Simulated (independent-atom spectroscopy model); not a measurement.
**X-ray fluorescence of TbMg**

Material: TbMg, density 5.643 g/cm³ (from a cell in the Crystallography Open Database). Calculated with the Sherman equation for a thick sample under monochromatic light: primary fluorescence only, ideal detector. Only a fixed set of main lines is modelled (Kα, Kβ; from Sc Lℓ, Lη, Lα, Lβ1-4,6,15, Lγ1-3; from Gd Mα and Mβ, which are rough), and Siegbahn partners within 80 eV are merged at their weighted mean. Lines under 1 keV or 0.3 % are left out.

Conditions: 15 keV photons, incidence 60°, take-off 40° from the surface.

| energy (keV) | assignment | relative intensity | depth (μm) |
| --- | --- | --- | --- |
| 1.239 | Tb Mα1,2 | 0.97 | 0.75 |
| 5.546 | Tb Lℓ | 3.3 | 3.4 |
| 6.269 | Tb Lα1,2 | 100.0 | 4.3 |
| 6.284 | Tb Lη | 1.6 | 4.4 |
| 6.940 | Tb Lβ4 | 14.1 | 5.2 |
| 6.977 | Tb Lβ1 | 74.2 | 5.3 |
| 7.097 | Tb Lβ3 | 20.7 | 5.5 |
| 7.116 | Tb Lβ6 | 1.2 | 5.5 |
| 7.367 | Tb Lβ2,15 | 22.7 | 5.8 |
| 8.105 | Tb Lγ1 | 8.4 | 3.4 |
| 8.413 | Tb Lγ2,3 | 4.6 | 2.9 |

The depth is the 1/e sampling depth of each line in this geometry.

No peak is listed for Mg: its lines are not excited, lie outside the range or fall under the cut.
